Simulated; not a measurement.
A run. Input:

Input:
```yaml
crystal:
  lattice:
    - [2.4307476253, 1.2965197045, 0.0]
    - [-2.4307476253, 1.2965197045, 0.0]
    - [-2.111626282, 0.0, 6.7321866045]
  atoms:
    - { symbol: Zn, position: [0.0, 0.0, 0.0] }
    - { symbol: Zn, position: [0.239382361, 0.760617639, 0.6649124626] }
    - { symbol: Zn, position: [0.760617639, 0.239382361, 0.3350875374] }
kpoints:
  mp_grid: { grid: [18, 18, 6] }
  band_path:
    path:
      - [[0.0, 0.0, 0.0], [0.3281218415, 0.3281218415, 0.0]]  # Γ-C
      - [[-0.3281218415, 0.6718781585, 0.0], [-0.5, 0.5, 0.0], [0.0, 0.0, 0.0], [-0.5, 0.5, 0.5], [-0.3120119304, 0.6879880696, 0.5]]  # C_2-Y_2-Γ-M_2-D
      - [[0.3120119304, 0.3120119304, 0.5], [0.0, 0.0, 0.5], [0.0, 0.0, 0.0]]  # D_2-A-Γ
      - [[0.0, 0.5, 0.5], [0.0, 0.0, 0.0], [0.0, 0.5, 0.0]]  # L_2-Γ-V_2
    npoints: 12
basis: { xc_grid: 2 }
hamiltonian:
  xc: pbesol
  pseudopotentials: { kind: paw }
scf:
  n_extra_bands: 8
  convergence: { dr2_threshold: 0.0000000001 }
  occupations: { method: gaussian, width: 0.1 }
checkpoint: { write: metal.run }
output:
  forces: true
  stress: true
  eigenvalues: true
  cutoff_correction: 700 eV
  dos:
    e_range: [-15.0, 12.0]
    de: 0.05
    nscf_kmesh: { grid: [27, 27, 9] }
    projected: { site_lists: { cell: [Zn] } }
```

Output (shortened):

```
Pseudopotential: Zn, paw, valence charge 12
Functional definition: PBEsol
Crystal: 3 atoms, lattice volume = 42.433 Å³
Basis set: ecut = 420 eV, 853 PW (Γ), exchange–correlation on 40×40×96 points (8 copies of the dense FFT grid, shifted against one another)
Bands: 26, of which v1, the nominal top of the filled ones, is band 18 counted from 1 (17 counted from 0)
Symmetry: 4 space group operations
Space group: C2/m (ITA 12), of the structure as read, at distance tolerance 3.5e-5 Å
k-points: 524 of 1944
SCF iter   1: F=—  HF=-9842.691545 eV  |F-HF|=—  |Δ(HF+E_count)|=         —  Δρ=5.44e-3  dr2=7.30e-3  ethr=1.77e-3  ⟨swp⟩=5.8  Hψ=62305  notcnv=0  defer=152
preconditioner: auto → none
SCF iter   2: F=—  HF=-9842.690249 eV  |F-HF|=—  |Δ(HF+E_count)|=   1.30e-3  Δρ=8.39e-4  dr2=4.36e-4  ethr=2.03e-5  ⟨swp⟩=2.1  Hψ=26798  notcnv=0  defer=330
SCF iter   3: F=—  HF=-9842.689863 eV  |F-HF|=—  |Δ(HF+E_count)|=   3.86e-4  Δρ=7.75e-4  dr2=6.77e-4  ethr=1.21e-6  ⟨swp⟩=2.0  Hψ=21756  notcnv=0  defer=330
SCF iter   4: F=—  HF=-9842.689779 eV  |F-HF|=—  |Δ(HF+E_count)|=   8.41e-5  Δρ=4.85e-4  dr2=2.83e-4  ethr=1.21e-6  ⟨swp⟩=2.5  Hψ=21170  notcnv=0  defer=330
SCF iter   5: F=—  HF=-9842.689726 eV  |F-HF|=—  |Δ(HF+E_count)|=   5.30e-5  Δρ=1.68e-4  dr2=3.46e-5  ethr=7.87e-7  ⟨swp⟩=1.3  Hψ=12591  notcnv=0  defer=330
SCF iter   6: F=—  HF=-9842.689708 eV  |F-HF|=—  |Δ(HF+E_count)|=   1.75e-5  Δρ=6.42e-5  dr2=1.49e-6  ethr=9.61e-8  ⟨swp⟩=1.3  Hψ=12994  notcnv=0  defer=330
SCF iter   7: F=—  HF=-9842.689710 eV  |F-HF|=—  |Δ(HF+E_count)|=   1.35e-6  Δρ=1.70e-5  dr2=5.79e-8  ethr=4.13e-9  ⟨swp⟩=2.0  Hψ=20984  notcnv=0  defer=330
SCF iter   8: F=—  HF=-9842.689710 eV  |F-HF|=—  |Δ(HF+E_count)|=   3.81e-8  Δρ=1.64e-6  dr2=5.98e-10  ethr=1.61e-10  ⟨swp⟩=2.0  Hψ=21691  notcnv=0  defer=330
SCF iter   9: F=-9842.689710 eV  HF=-9842.689710 eV  |F-HF|=2.00e-11  |Δ(HF+E_count)|=  4.37e-10  Δρ=3.98e-7  dr2=2.69e-11  ethr=1.00e-12  ⟨swp⟩=9.0  Hψ=74562  notcnv=0
SCF 1 converged in 9 iterations: F = -9842.689710 eV  dr2 = 2.69e-11
NSCF: frozen V_eff on 112 k-points
NSCF: frozen V_eff on 1708 k-points
SCF converged after 9 iterations
Free energy (F): -9842.689710 eV
Harris-Foulkes:  -9842.689710 eV  (|F-HF|=2.00e-11)
Internal energy: -9842.686945 eV  (E = F + TS)
E sigma→0 (E₀):  -9842.688327 eV
Entropy (-TS):   -0.002764 eV (-0.921 meV/atom)
Estimated correction to a cutoff of 700 eV: -0.005345 eV
Fermi energy:    11.999090 eV
--- Per-component energies (eV) ---
  E_band       = 174.900288
  E_kinetic    = 395.454177
  E_local      = -4463.152661  (includes V_loc(G=0)·N_el)
  E_nonlocal   = 1834.087812
  E_hartree    = 1870.184456
  E_xc         = -410.373892
  E_vxc        = -161.753991  (∫ρ·V_xc dr)
  E_paw        = -5361.831782  (= ΣΔE_a)
  E_vpaw       = -1170.103281  (= ΣTr[D̂ρ^β])
  E_aug_tail   = -0.001067  (compensation charges beyond the density's cutoff)
  E_ewald      = -3709.446053
  E_core_change = 2.392065  (= ΣΔE_core)
  E_smearing   = -0.002764  (= −TS)
  E_closure    =  0.000000  (closes the sum)
  Σ components = -9842.689710   (vs F -9842.689710, Δ=0.00e0)
  [band-id]    e_kinetic+e_local+e_nonlocal+2·e_hartree+e_vxc+e_vpaw+e_augmentation_tail = 174.899901   (vs E_band 174.900288, Δ=-3.87e-4)
--- Forces (eV/Å), atoms counted from 1 ---
  atom   1  Zn     0.00000000     0.00000000     0.00000000
  atom   2  Zn     0.00013026     0.00000000     0.00003804
  atom   3  Zn    -0.00013026     0.00000000    -0.00003804
  max |Σ_I F_I| component: 0.00e0 eV/Å
--- Stress (GPa, compression-positive) ---
        0.002402       0.000000       0.001747
        0.000000      -0.000299       0.000000
        0.001747       0.000000       0.001746
  P = ⅓ Tr σ = 0.0013 GPa (0.013 kbar)
--- Band table (eV; the first three rows and the last of 524) ---
  k-point 0: bands = ["0.9956", "3.1679", "3.1886", "4.0385", "4.0392", "4.0489", "4.1528", "4.3159", "4.3511", "4.4177", "4.5239", "4.5638", "4.7288", "4.7396", "4.8101", "4.9099", "5.1930", "5.2090", "15.5815", "15.6644", "26.8286", "27.3466", "28.3739", …
  k-point 1: bands = ["1.0907", "2.9153", "3.2502", "4.0064", "4.0477", "4.0733", "4.1448", "4.3251", "4.3348", "4.4208", "4.4276", "4.5329", "4.5814", "4.7251", "4.7615", "4.7728", "4.9355", "6.3215", "13.4840", "17.9379", "26.8489", "27.3694", "28.2452", …
  k-point 2: bands = ["1.3713", "2.3948", "3.2610", "3.9725", "4.0572", "4.0910", "4.1156", "4.1628", "4.3134", "4.3498", "4.4207", "4.5570", "4.5712", "4.7062", "4.7154", "4.7743", "4.9675", "7.6430", "11.5821", "20.4054", "25.6943", "26.9678", "27.4286", …
  k-point 523: bands = ["3.2463", "3.4092", "3.4392", "3.6604", "3.6650", "4.2043", "4.2586", "4.3976", "4.6033", "4.7690", "4.7909", "4.9345", "4.9425", "4.9558", "4.9732", "8.0968", "8.6909", "10.2576", "11.6540", "12.3934", "12.7278", "20.5178", "21.3602", …
```

Cost: very roughly 120 core-seconds on shared cores.

The first step of the workflow began from a Materials Project structure, measured or hypothetical; the Crystallography Open Database copy checked does not list it. It is not the phase usual at ambient conditions (space group No. 194). The PBEsol relaxation kept the symmetry of its start; its stability against distortions is not shown here.

Potentials: the later of the program's two PAW sets.

The program is a plane-wave DFT code.
